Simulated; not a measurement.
## Fields on a plane of Ta2O5 (space group Pmmm)

```yaml
crystal:
  lattice:
    - [3.67004, 0.00000, 0.00000]
    - [0.00000, 3.85904, 0.00000]
    - [0.00000, 0.00000, 6.43317]
  atoms:
    - { symbol: Ta, position: [0.50000, 0.00000, 0.50000] }
    - { symbol: Ta, position: [0.00000, 0.00000, 0.00000] }
    - { symbol: O, position: [0.50000, 0.50000, 0.50000] }
    - { symbol: O, position: [0.00000, 0.00000, 0.67925] }
    - { symbol: O, position: [0.00000, 0.00000, 0.32075] }
    - { symbol: O, position: [0.00000, 0.50000, 0.00000] }
    - { symbol: O, position: [0.50000, 0.00000, 0.00000] }
```

The slice is a (001) plane (indices of the conventional cell) through the point (0.500, 0.000, 0.500) (fractional), spanned by u = [100] and v = [010] in vectors of this cell: u (3.67 Å) and v (3.86 Å, at 90° to u). It covers one period; positions are fractions (u, v).

Atoms on it: Ta at (0.00, 0.00); O at (0.00, 0.50).

These are PBEsol (plane waves to 420 eV, PAW, scalar-relativistic) values and carry that method's errors. k mesh 9×9×5. These are valence fields of a PAW run, semicore shells included where kept as valence: close to a nucleus they are smooth pseudo fields. Spin-orbit coupling is left out, though Ta is heavy. Ta2O5 is run without spin polarisation. Ta2O5 was relaxed with its symmetry unable to fall. This structure of Ta2O5 comes from the Materials Project and wasn't matched to a measured cell, so whether it has been observed is unchecked.

```
|xxxxxxxxxx00000044555544000000xxxxxxxx|
|xxxxxxxx000000114466664411000000xxxxxx|
|xxxxxx0000000033556666553300000000xxxx|
|xxxx00000000114466777766441100000000xx|
|00000000001144667788887766441100000000|
|xxxx00001144667788888888776644110000xx|
|xxxxxx0033667788999999998877663300xxxx|
|xxxxxxxx447788999999999999887744xxxxxx|
|xxxxxxxxxx66999999999999999966xxxxxxxx|
|xxxxxxxxxx66999999999999999966xxxxxxxx|
|xxxxxxxxxx66999999999999999966xxxxxxxx|
|xxxxxxxx447788999999999999887744xxxxxx|
|xxxxxx0033667788999999998877663300xxxx|
|xxxx00001144667788888888776644110000xx|
|00000000001144667788887766441100000000|
|xxxx00000000114466777766441100000000xx|
|xxxxxx0000000033556666553300000000xxxx|
|xxxxxxxx000000114466664411000000xxxxxx|
|xxxxxxxxxx00000044555544000000xxxxxxxx|
|xxxxxxxxxx00000044555544000000xxxxxxxx|
```
Scale: ten equal steps from 2.00 (start of '0') to 10.17 (end of '9'), in the order '0123456789'. Values: electrostatic potential energy of an electron, from the cell's mean, in eV. The map has 19 points along u (two characters each, u = 0 at the left) and 20 along v (v = 0 in the bottom row). Points within 0.8 Å of a nucleus are blanked (x), as the pseudised field means little there. Values under 2 eV are set to 2. The zero, the cell's mean, hangs on the PAW cores.

```
|    ..::::::................::::::..  |
|......::::::::::::::::::::::::::::....|
|........::::::------------::::::......|
|      ......::::--------::::......    |
|        ......::::::::::::......      |
|            ......::::......          |
|........      ............      ......|
|::--==--..                    ..--==--|
|--**%%++::                    ::++%%**|
|--**@@**::..                ..::**@@**|
|--**%%++::                    ::++%%**|
|::--==--..                    ..--==--|
|........      ............      ......|
|            ......::::......          |
|        ......::::::::::::......      |
|      ......::::--------::::......    |
|........::::::------------::::::......|
|......::::::::::::::::::::::::::::....|
|    ..::::::................::::::..  |
|    ..::::::..            ..::::::..  |
```
Scale: ten equal steps from 0.000 (start of ' ') to 0.003 (end of '@'), in the order ' .:-=+*#%@'. Values: density of the highest valence band (whole band, smooth part) in e/Å³. The map has 19 points along u (two characters each, u = 0 at the left) and 20 along v (v = 0 in the bottom row). 

The density on the Ta–O line (1.93 Å) at its density minimum, 1.0 Å from Ta is 1.00 e/Å³. The ELF at that point is 0.3. Element round which the density of the lowest conduction band (whole band as if filled, smooth part) is largest on this plane: Ta.
